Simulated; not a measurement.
CdSiP$_{2}$ (chalcopyrite)

```yaml
crystal:
  lattice:
    - [-2.84718, 2.84718, 5.24082]
    - [2.84718, -2.84718, 5.24082]
    - [2.84718, 2.84718, -5.24082]
  atoms:
    - { symbol: Cd, position: [0.75000, 0.25000, 0.50000] }
    - { symbol: Cd, position: [0.00000, 0.00000, 0.00000] }
    - { symbol: Si, position: [0.25000, 0.75000, 0.50000] }
    - { symbol: Si, position: [0.50000, 0.50000, 0.00000] }
    - { symbol: P, position: [0.17117, 0.12500, 0.54617] }
    - { symbol: P, position: [0.57883, 0.62500, 0.45383] }
    - { symbol: P, position: [0.37500, 0.82883, 0.95383] }
    - { symbol: P, position: [0.87500, 0.42117, 0.04617] }
```

This relaxed cell (volume V₀) is scaled evenly in all directions, its shape held. The atoms relax within the cell's symmetry.

Level of theory: r2SCAN (plane waves to 500 eV, PAW, scalar-relativistic). k mesh 8×8×8 (Γ-centred), Fermi-Dirac smearing 0.05 eV. E stands for the smeared free energy. Stress and pressure are positive under compression. With the shape held, the modulus is that of even scaling; a crystal free to change shape is softer. CdSiP2 was relaxed with its symmetry unable to fall. Relaxed CdSiP2 has the space group of a phase filed in the COD or a table of measured cells, and wasn't matched to it further. The zero of ΔE is the relaxed starting cell.

```
V (Å³/atom)  ΔE (meV/atom)
-----------  -------------
17.843               193.0
18.523               115.6
19.203                61.0
19.883                25.5
20.562                 6.0
21.242                 0.0
21.922                 5.3
22.602                20.1
23.281                42.9
23.961            withheld
24.641               107.4
```

Fit a third-order Birch-Murnaghan form (E₀, V₀, B₀, B₀′ free) to the given rows and predict ΔE at V = 23.961.

Least squares on the 10 given rows: ΔE = E₀ + (9V₀B₀/16)·y²·[2 + (B₀′ − 4)y], y = (V₀/V)^(2/3) − 1, with V₀ = 21.245 Å³/atom, B₀ = 82.87 GPa (160.2 GPa = 1 eV/Å³; the term in eV is multiplied by 1000), B₀′ = 4.41, E₀ = 0.04 meV/atom; root-mean-square residual 0.05 meV/atom. At 23.961 the fit gives 72.3 meV/atom; the calculation gives 72.4 meV/atom, so the interpolation is off by -0.1 (-0.1 %). For the pressure the fit gives -7.7 GPa against the computed -7.6 GPa.

(A scan under strain: stresses follow from slopes of the energy per volume, elastic moduli from its curvatures.)
